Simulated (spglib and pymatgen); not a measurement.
This cell was written in a non-standard basis with a shifted origin.

```
Mg2NF
1.0
    2.87823     5.04003    -1.08092
   -2.26947    -1.03084     5.27305
    3.96996     1.25530     0.30155
F Mg N
2 4 2
Direct
  0.93300   0.77038   0.40090
  0.68300   0.27038   0.90090
  0.97064   0.84566   0.90090
  0.22064   0.34566   0.40090
  0.39536   0.69510   0.90090
  0.64536   0.19510   0.40090
  0.43300   0.77038   0.40090
  0.18300   0.27038   0.90090
```

Q: Determine the space group and list the independent atoms.

A: Tetragonal, point group 4/mmm, Pearson symbol tI16; the primitive cell holds 8 atoms. Sites, in one of the equivalent choices of origin:

Space group I4₁/amd, origin choice 1 (No. 141); a = b = 4.175 Å, c = 10.061 Å, α = β = γ = 90.00°

| atom | site | symmetry | x | y | z |
|---|---|---|---|---|---|
| Mg | 8e | 2mm. | 0.0000 | 0.0000 | 0.2124 |
| N | 4a | -4m2 | 0.0000 | 0.0000 | 0.0000 |
| F | 4b | -4m2 | 0.0000 | 0.0000 | 0.5000 |

Coordinates from mp-7589 of the Materials Project (computed, not measured). Analysis: spglib and pymatgen, 0.01 Å.
